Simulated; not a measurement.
Given:

NbB₂ in space group P6/mmm (No. 191; Nb on 1a, B on 2d), a = 3.108 Å, b = 3.108 Å, c = 3.329 Å, α = 90.00°, β = 90.00°, γ = 120.00°.

This is the PBE-relaxed structure.

Q: All from PBE (plane waves, PAW), unless another level is named. Predict the electronic character.

A: metallic (no gap).

Q: Next, the formation energy from the elements (no fitted shifts)?

A: -0.73 eV/atom.

Q: What about the density of states at the Fermi level?

A: 0.35 states/eV per atom (mean over ±0.08 eV).

The workflow started from a Materials Project entry (that database holds measured and hypothetical structures alike); the Crystallography Open Database files this formula in space group No. 191, but the cells were not matched. Its standing as an ambient phase is unchecked. Symmetry was held in the PBE relaxation; its stability against distortions is not shown here. The run is not spin-polarised. The references are the lowest solids computed at this level, not always the standard phases. Spin–orbit coupling is left out wherever it is not named.

Potentials: the later of the program's two PAW sets.
